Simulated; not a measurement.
**Polymorphs of Ga**

30 relaxations of Ga ended in 21 distinct structures; the lowest 14 are listed. Level of theory: r2SCAN (plane waves to 500 eV, PAW, scalar-relativistic).

| # | space group | Pearson | type | E − E(lowest) (eV/atom) | V (Å³/atom) | runs ending here |
|---|---|---|---|---|---|---|
| 1 | Cmce | oS8 | AFLOW prototype A_oC8_64_f (A11, as in Ga) | 0.00 | 19.22 | 3 |
| 2 | Cmcm | oS8 | – | 0.01 | 20.06 | 1 |
| 3 | Immm | oI4 | – | 0.04 | 20.30 | 1 |
| 4 | I4/mmm | tI4 | AFLOW prototype A_tI4_139_e (as in Si) | 0.06 | 19.81 | 1 |
| 5 | P6₃/mmc | hP2 | – | 0.08 | 19.94 | 1 |
| 6 | R-3m | hR1 | – | 0.09 | 18.49 | 4 |
| 7 | R-3m | hR2 | – | 0.11 | 18.00 | 1 |
| 8 | Pm-3m | cP3 | – | 0.11 | 19.12 | 1 |
| 9 | Fmmm | oF8 | – | 0.12 | 18.10 | 1 |
| 10 | Pmmm | oP3 | – | 0.13 | 19.56 | 1 |
| 11 | R-3m | hR1 | AFLOW prototype A_hR1_166_a (A_i) | 0.13 | 19.06 | 1 |
| 12 | I4/mmm | tI2 | – | 0.14 | 17.86 | 4 |
| 13 | P6₃/mmc | hP4 | AFLOW prototype A_hP4_194_ac (A3', as in La) | 0.15 | 17.89 | 1 |
| 14 | I4/mmm | tI2 | AFLOW prototype A_tI2_139_a (A_a) | 0.15 | 18.14 | 1 |

All are gapless at this level. Cmce, oS8, AFLOW prototype A_oC8_64_f (A11, as in Ga) is the lowest of the structures calculated here.

```cif
data_Ga8
_chemical_formula_sum 'Ga8'
_space_group_name_H-M_alt 'Cmce'
_space_group_IT_number 64
_space_group_name_Hall '-C 2ac 2'
_cell_length_a 4.48014
_cell_length_b 7.59474
_cell_length_c 4.51934
_cell_angle_alpha 90.000
_cell_angle_beta 90.000
_cell_angle_gamma 90.000
loop_
_atom_site_label
_atom_site_type_symbol
_atom_site_symmetry_multiplicity
_atom_site_Wyckoff_symbol
_atom_site_fract_x
_atom_site_fract_y
_atom_site_fract_z
_atom_site_occupancy
Ga1 Ga 8 f 0.00000 0.34399 0.08486 1
```
(The calculation used a cell of 4 atoms; values per cell refer to that cell.)

3 runs with a doubtful electronic state, a coarser numerical grid, an end not at rest or a source that can't be used are left out. Each run could gain symmetry but not lose that of its start, so entries can be saddle points. All of these are generated cells (placed on structure types, drawn at random, substituted or restacked) and then relaxed. The lowest has the structure of α-Ga, the stable phase at ambient conditions; the others were not matched to known phases here. Static energies at zero pressure. No spin polarisation in the result.
